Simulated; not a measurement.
**The K–Br system**

Theory: DFT PBE, scalar-relativistic, plane waves, PAW. All cells share a 420 eV cutoff and Γ-centred k meshes spaced at most about 0.3 Å⁻¹ (about 0.25 or finer for metals, 2π included). No spin polarisation.

The zero of energy is the elements' standard structures at the same level; no fitted shifts are applied. The references include crystalline Br.

These are static total energies at zero pressure. Kohn–Sham gaps at this level usually fall short of measured ones. In K2Br I4/mmm, K2Br3 R-3m an odd number of electrons in the primitive cell allows no gap without spin; a larger cell or a magnetic state could open one. A magnetic state wasn't ruled out in cells without spin, among them K3Br P6/mmm, K2Br I4/mmm, K2Br3 R-3m, KBr3 Pm-3n. The reference form of Br is held partly by dispersion forces, which this level lacks.

Database cells and invented structures were relaxed alike (other known phases may be missing); the table has the lowest at each composition. The lowest database cell of K (-0.001) lies slightly below the reference, and the hull starts from that value.

```tsv
phase	lowest structure	reached from	V (Å³/atom)	ΔE_f (eV/atom)	above hull (eV/atom)	gap on mesh (eV)
K3Br	P6/mmm (No. 191)	Li3N type (P6/mmm)	60.6	-0.665	0.220	0.00
K2Br	I4/mmm (No. 139)	anti-CaC2 type (I4/mmm)	45.5	-1.083	0.097	0.00
KBr	Fm-3m (No. 225)	a cell as deposited in COD	37.7	-1.769	0.000	4.31
K2Br3	R-3m (No. 166)	tetradymite type (R-3m)	38.5	-1.193	0.223	0.00
KBr3	Pm-3n (No. 223)	AlF3 type (R-3c), changed on relaxing	29.2	-0.690	0.194	0.00
```

On the hull of the phases computed: KBr.

K2Br in this cell would release 97 meV/atom by parting into 33.3 % K + 66.7 % KBr (shares of atoms). KBr3 in this cell would release 194 meV/atom by parting into 50.0 % Br + 50.0 % KBr (shares of atoms). K3Br in this cell would release 220 meV/atom by parting into 50.0 % K + 50.0 % KBr (shares of atoms). Some types were kept out of the candidates beforehand, so the set may lack a known form.
